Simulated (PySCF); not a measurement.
**Data sheet of Cl2Y+ (SMILES [Cl][Y+][Cl])**

**Molecular properties.** Highest occupied level: -15.13 eV (CAM-B3LYP/def2-TZVPD, PySCF) [1]. Highest occupied level: -12.53 eV (PBE/def2-TZVPD, PySCF) [1]. Mean static polarisability: 53.6 bohr³ (CAM-B3LYP/def2-TZVPD, PySCF) [1]. Mean static polarisability: 57.1 bohr³ (PBE/def2-TZVPD, PySCF) [1]. Orbital gap: 7.80 eV (CAM-B3LYP/def2-TZVPD, PySCF) [1]. Orbital gap: 3.75 eV (PBE/def2-TZVPD, PySCF) [1].

[1] gas phase, geometry B3LYP-D3(BJ)/def2-TZVP.

Each value carries the errors of the level beside it; levels differ from row to row.
